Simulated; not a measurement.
C:
```cif
data_C6
_chemical_formula_sum 'C6'
_space_group_name_H-M_alt 'P 1'
_space_group_IT_number 1
_cell_length_a 6.37837
_cell_length_b 6.37837
_cell_length_c 6.37837
_cell_angle_alpha 22.632
_cell_angle_beta 22.632
_cell_angle_gamma 22.632
loop_
_space_group_symop_operation_xyz
  'x, y, z'
loop_
_atom_site_label
_atom_site_type_symbol
_atom_site_fract_x
_atom_site_fract_y
_atom_site_fract_z
_atom_site_occupancy
C1 C 0.73567 0.73567 0.73567 1
C2 C 0.81935 0.81935 0.81935 1
C3 C 0.18065 0.18065 0.18065 1
C4 C 0.26433 0.26433 0.26433 1
C5 C 0.95879 0.95879 0.95879 1
C6 C 0.04121 0.04121 0.04121 1
```

Relaxed with DFT-PBEsol with PAW potentials. Indices refer to the conventional cell of R-3m, a = b = 2.503 Å, c = 18.637 Å, α = β = 90.00°, γ = 120.00°.

**Question.** Simulate the powder diffraction pattern (neutron, λ = 1.5401 Å; lines above 1 %) up to 2θ = 90°.

**Answer.** Simulated powder pattern, neutron, λ = 1.5401 Å (kinematic, ideal powder, no thermal factors, coherent scattering alone; the 30 strongest lines at most, above 1 %, up to 2θ = 90°):

```
2θ (°)  d (Å)  I/Imax (%)          hkl
------  -----  ----------  -----------
41.91   2.153          47   (1 0 -1 1)
42.78   2.111          15   (0 1 -1 2)
43.66   2.071          39       (0009)
46.13   1.965          38   (1 0 -1 4)
48.53   1.874         9.3   (0 1 -1 5)
54.53   1.681         1.2   (1 0 -1 7)
58.05   1.587         7.2   (0 1 -1 8)
66.03   1.413          17  (1 0 -1 10)
70.46   1.335         9.4  (0 1 -1 11)
75.94   1.252         100   (1 1 -2 0)
80.18   1.196          64  (1 0 -1 13)
85.50   1.134          46  (0 1 -1 14)
```

The start of the workflow was typed in or built on a structure type; the Crystallography Open Database files this formula in space group No. 166, but the cells were not matched. It is not the phase usual at ambient conditions (space group No. 194, 227). Symmetry was held in the PBEsol relaxation; whether a distortion lowers the energy is not shown.

Potentials: the earlier of the program's two PAW sets. The files were generated under PBE; for other functionals the program regenerates the frozen cores, and for LDA and PBEsol the local potential too.
